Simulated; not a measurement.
**Formation energy of ThPdSi in the BaPtSb-type structure**

Method: PBEsol, scalar-relativistic; no spin polarisation; PAW, 420 eV, 8×8×8 k-mesh, Gaussian smearing of 0.05 eV; PAW files: the program's generated set soft_2.

This is a trial structure made by placing the elements on a prototype's sites, so it needn't be the stable form.

It takes space group P-6m2 (No. 187, hexagonal). The conventional cell has a = 4.334 Å, b = 4.334 Å, c = 3.747 Å, α = 90.00°, β = 90.00°, γ = 120.00°. Th (site symmetry -6m2) has 6 Si at 3.13 Å and 6 Pd at 3.13 Å as nearest neighbours. Around Pd (site symmetry -6m2) lie 3 Si at 2.50 Å. Around Si (site symmetry -6m2) lie 3 Pd at 2.50 Å. (Neighbours are counted to 15 % beyond the shortest distance.)

The elements were computed in their standard states with the same datasets, cutoff and functional (metals past bismuth relaxed, though not below 94.5 % of their measured volumes, the rest of the way estimated from pressure and bulk modulus). Absolute energies hang on the potentials; compare differences alone.

Energy of the relaxed cell (3 atoms, smearing extrapolated to zero): -20587.150 eV. Elements, in eV/atom: Th -13056.138, Pd -6906.649, Si -621.493.

Q: What is the formation energy?

A: [-20587.150 − (1 × -13056.138 + 1 × -6906.649 + 1 × -621.493)] / 3 = -0.96 eV/atom, or -92 kJ per mole of atoms.

The value is for 0 K, without zero-point energy. A negative value shows stability against the elements alone, not against other compounds or structures.

Spin–orbit coupling, which matters for such heavy elements, is left out.

Wall times with 3 atoms in the input, where recorded: PBEsol fixed-volume relaxation (4 runs), 6.3 to 7.7 s each; PBEsol single point, 9.3 s. They ran on 4 threads of Arm Neoverse V2. Launch command: `dft run input.yaml --threads 4 --pin off --max-ram 4096MiB --backend cpu --events-out ev --progress --plain --runs-dir out`. Each time covers all that its run computed. The hosts were shared with other jobs. The program was a development build.
